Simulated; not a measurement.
CuGe2N3:
```
CuGe2N3
1.0
    4.73353    -2.72567     0.00000
    4.73353     2.72567     0.00000
    0.00000     0.00000     5.17477
Cu Ge N
2 4 6
Direct
  0.67054   0.32946   0.99639
  0.32946   0.67054   0.49639
  0.33201   0.99520   0.00815
  0.66799   0.00480   0.50815
  0.00480   0.66799   0.00815
  0.99520   0.33201   0.50815
  0.33383   0.03198   0.64423
  0.66617   0.96802   0.14423
  0.96802   0.66617   0.64423
  0.03198   0.33383   0.14423
  0.68737   0.31263   0.61086
  0.31263   0.68737   0.11086
```

Relaxed with PBEsol. Special points in fractions of this cell's reciprocal vectors: Γ (0.000, 0.000, 0.000); Y (0.500, 0.500, 0.000); F0 (0.333, 0.667, 0.000); Δ0 (-0.333, 0.333, 0.000); Z (0.000, 0.000, 0.500); B0 (-0.333, 0.333, 0.500); G0 (0.333, 0.667, 0.500); T (0.500, 0.500, 0.500); S (0.000, 0.500, 0.000); R (0.000, 0.500, 0.500).

Task: List the band energies nearest the Fermi level at these points for PBEsol with spin–orbit coupling in a plane-wave PAW code.

Result: In eV from the Fermi level; about four levels below and three above (degenerate sets whole), none deeper than 8.9 eV; points with the same levels are listed once.

```tsv
k	below	above
Γ	-0.19 -0.19 -0.06 -0.06	2.32 2.32 3.19 3.19
Y	-0.41 -0.41 -0.13 -0.13	1.95 1.95 3.18 3.18
F0	-0.35 -0.34 -0.06 -0.03	2.24 2.27 2.54
Z	-0.29 -0.29 -0.29 -0.29	2.24 2.24 2.24 2.24
B0	-0.31 -0.31 -0.30 -0.30	2.33 2.33 2.35 2.35
T	-0.33 -0.33 -0.33 -0.33	2.23 2.23 2.23 2.23
S	-0.37 -0.37 -0.07 -0.07	2.32 2.32 2.68 2.68
R	-0.28 -0.28 -0.28 -0.28	2.41 2.41 2.42 2.42
```

Space group Cmc2_1. The first step of the workflow began from a Materials Project structure, measured or hypothetical; the Crystallography Open Database copy checked does not list it. Its standing as an ambient phase is unchecked. Symmetry was held in the PBEsol relaxation; whether a distortion lowers the energy is not shown. The run is not spin-polarised. At every listed point a wide gap parts the filled levels from the empty ones. The Fermi level lies close to the top of the filled bands, but its exact place there has no physical meaning; differences between levels do.

Potentials: the later of the program's two PAW sets.
